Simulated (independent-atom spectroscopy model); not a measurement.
# RhPb: microprobe k-ratios

Material: RhPb, density 12.496 g/cm³ (from a cell in the Crystallography Open Database). Simulated microprobe data: single-scattering Monte Carlo (8000 tracks, Dirac elastic cross sections, Joy-Luo stopping), k-ratios against notional pure-element standards, absorption on the way out, no fluorescence or Coster-Kronig feeding. H to Be give no line.

Beam 10 keV at normal incidence, take-off angle 52.5°.

```
 line  mass share (%)  k-ratio  k / mass fraction  escaping fraction  mean depth (nm)
Rh Lα            33.2    0.330               0.99               0.84               69
Pb Mα            66.8    0.622               0.93               0.91               72
```

Run: 0.37 s of CPU time on 1 thread of Intel(R) Xeon(R) Processor @ 2.60GHz (shared host), peak memory 0.87 GiB. The time includes the standards where they had not yet been cached.
